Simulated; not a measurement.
A: PtSb$_{2}$ (space group Pa-3), a = b = c = 6.4631 Å, α = β = γ = 90.00°
B: Sn (space group Im-3m; not bcc but an open framework with 6 atoms per primitive cell, on Wyckoff site d, each with four neighbours at 2.85 Å), a = 8.068 Å, b = 8.068 Å, c = 8.068 Å, α = 90.00°, β = 90.00°, γ = 90.00°
C: hypothetical Ir (diamond), a = b = c = 5.5062 Å, α = β = γ = 90.00°

Scan: energy against volume (even scaling of the relaxed cell, symmetry kept). All come from one method, each on a k mesh of its own. All were relaxed with their symmetry unable to fall. At this level the bands of PtSb2 touch or barely overlap; measurements give the solid a gap. Ir is run without spin polarisation. Ir was placed on the diamond prototype; in this space group it isn't among the measured cells at hand, so it is a hypothetical phase, unless it forms under other conditions; the measured ambient cells at hand have space group No. 225. PtSb2 is run without spin polarisation. Sn was placed on the given prototype; in this space group it isn't among the measured cells at hand, so whether it has been observed is unchecked; the measured ambient cells at hand have space group No. 141 or 227. Spin-orbit coupling is left out.

Question: Put the candidates in order of bulk modulus (fitted), lowest first, for PBEsol (plane waves to 420 eV, PAW, scalar-relativistic).

Answer: B (31.7 GPa), A (120 GPa), C (205 GPa)

(Under strain, the slope of the energy per volume gives the stress and its curvature an elastic modulus.)
